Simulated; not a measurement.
Relaxed candidate structures of Al2Au:

**A**
```
Al2Au
1.0
    0.00000     3.02992     3.02992
    3.02992     0.00000     3.02992
    3.02992     3.02992     0.00000
Al Au
2 1
Cartesian
  1.51496   1.51496   1.51496
  4.54488   4.54488   4.54488
  0.00000   0.00000   0.00000
```

**B**
```xyz
6
Lattice="2.1541 1.2436 7.1006 -2.1541 1.2436 7.1006 0.0000 -2.4873 7.1006" Properties=species:S:1:pos:R:3 pbc="T T T"
Al     0.0000     0.0000     8.0165
Al     0.0000     0.0000    18.5652
Al     0.0000     0.0000     2.6658
Au     0.0000     0.0000    13.4727
Al     0.0000     0.0000    21.2604
Au     0.0000     0.0000    10.5759
```

**C**
```
CELL_PARAMETERS angstrom
     -1.83453     1.83453     3.85924
      1.83453    -1.83453     3.85924
      1.83453     1.83453    -3.85924
ATOMIC_POSITIONS crystal
  Al 0.16440 0.16440 0.00000
  Al 0.83560 0.83560 0.00000
  Au 0.50000 0.50000 0.00000
```

**D**
```xyz
6
Lattice="-2.6195 2.6195 4.0895 2.6195 -2.6195 4.0895 2.6195 2.6195 -4.0895" Properties=species:S:1:pos:R:3 pbc="T T T"
Al     0.0000     0.0000     2.6562
Al     2.6195     0.0000     3.4781
Al     0.0000     0.0000     5.5228
Al     2.6195     0.0000     0.6115
Au     0.0000     2.6195     2.0448
Au     0.0000     0.0000     0.0000
```

**E**
```xyz
6
Lattice="4.2423 0.0000 0.0000 -2.1211 3.6739 0.0000 0.0000 0.0000 7.2424" Properties=species:S:1:pos:R:3 pbc="T T T"
Al     0.0000     2.4493     3.4360
Al     2.1211     1.2246     7.0572
Al     0.0000     0.0000     5.2632
Al     0.0000     0.0000     1.6420
Au     0.0000     2.4493     0.8265
Au     2.1211     1.2246     4.4477
```

### Question
Rank these by energy per atom (lowest first), as PBE (plane waves to 420 eV, PAW, scalar-relativistic) gives it.

### Answer
A (reference, the lowest of the structures calculated here), E (+0.19 eV/atom), B (+0.21 eV/atom), C (+0.24 eV/atom), D (+0.35 eV/atom)

Each run could gain symmetry but not lose that of its start, so entries can be saddle points. From databases, or of a type measured for this composition: Fm-3m, cF12, AFLOW prototype AB2_cF12_225_a_c (C1, as in CaF2); the others are generated cells (placed on structure types, drawn at random, substituted or restacked) that were not matched to a known phase here. Static energies at zero pressure. No spin polarisation in the result.
